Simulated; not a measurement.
ZrSi in space group P-6m2 (No. 187; Zr on 1a, Si on 1f) at seven volumes, PBE (plane waves, PAW), shape and atoms relaxed at each. One row is withheld.

```json
[
 {"V (Å³/atom)": "17.059", "P (GPa)": "11.38"},
 {"V (Å³/atom)": "17.621", "P (GPa)": "6.72"},
 {"V (Å³/atom)": "18.184", "P (GPa)": "2.97"},
 {"V (Å³/atom)": "18.746", "P (GPa)": "0.00"},
 {"V (Å³/atom)": "19.308", "P (GPa)": "?"},
 {"V (Å³/atom)": "19.871", "P (GPa)": "-5.64"},
 {"V (Å³/atom)": "20.433", "P (GPa)": "-7.56"}
]
```

Task: Fit the shown pressures and predict the withheld one.

Result: P = (3/2)B₀(x^(7/2) − x^(5/2))[1 + (3/4)(B′ − 4)(x − 1)] with x = (V₀/V)^(2/3). Least squares on the six rows gives V₀ = 18.703 Å³/atom, B₀ = 102 GPa, B′ = 3.96. At V = 19.308, x = 0.9790 and P = -3.05 GPa. The run itself gave -3.01 GPa.

A made-up cell: these elements were put on the sites of a structure type; neither database checked (COD, Materials Project) lists it. COD files the formula under space group No. 62, 63, so this cell is another polymorph or a model. Whether it is the stable phase at ambient conditions was not checked. The PBE relaxation kept the symmetry of its start; whether a distortion lowers the energy is not shown. No spin polarisation was allowed.

Potentials: the later of the program's two PAW sets.
